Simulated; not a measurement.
CaS:
```cif
data_Ca4S4
_chemical_formula_sum 'Ca4 S4'
_space_group_name_H-M_alt 'Fm-3m'
_space_group_IT_number 225
_space_group_name_Hall '-F 4 2 3'
_cell_length_a 5.69577
_cell_length_b 5.69577
_cell_length_c 5.69577
_cell_angle_alpha 90.000
_cell_angle_beta 90.000
_cell_angle_gamma 90.000
loop_
_atom_site_label
_atom_site_type_symbol
_atom_site_symmetry_multiplicity
_atom_site_Wyckoff_symbol
_atom_site_fract_x
_atom_site_fract_y
_atom_site_fract_z
_atom_site_occupancy
Ca1 Ca 4 a 0.00000 0.00000 0.00000 1
S1 S 4 b 0.50000 0.50000 0.50000 1
```
(The calculation used a cell of 2 atoms; values per cell refer to that cell.)

Relaxed with r²SCAN. 

Q: HSE06 on this cell (PAW) gives a gap of 3.41 eV. What does r²SCAN give?

A: 2.80 eV.

Cost on shared cores: the r²SCAN run (SCF on a 8×8×8 mesh, then bands and DOS) very roughly 14 core-seconds, the HSE06 run (SCF on 6×6×6, then a few points) very roughly 90 core-seconds; the tasks are unlike.

Symmetry was held in the r²SCAN relaxation; phonons on a q-mesh show no instability.

Potentials: the later of the program's two PAW sets.

The program is a plane-wave DFT code.
